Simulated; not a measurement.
According to HSE06 in a plane-wave PAW code, Na₃SbSe₄ in the cubic phase (I-43m; Na on 6b, Sb on 2a, Se on 8c) relaxes to a = 7.524 Å. Sb has 4 nearest neighbours from 2.48 Å (tetrahedral).

The Kohn–Sham gap is 2.08 eV (direct). The valence maximum lies at H and the conduction minimum at H.

Bader charges are Na +0.87, Sb +1.18, Se -0.95 e.

The workflow started from a Materials Project entry (that database holds measured and hypothetical structures alike); the Crystallography Open Database files this formula in space group No. 217, but the cells were not matched. Whether it is the stable phase at ambient conditions was not checked. The cell was relaxed with HSE06 under the symmetry of its start; its stability against distortions is not shown here. The hybrid was solved on a coarse mesh, the path and, where they were found, the r²SCAN edge points; its band edges are the extreme levels among these. Scalar-relativistic: spin–orbit coupling is off unless named, which matters more the heavier the elements.

Potentials: the later of the program's two PAW sets.
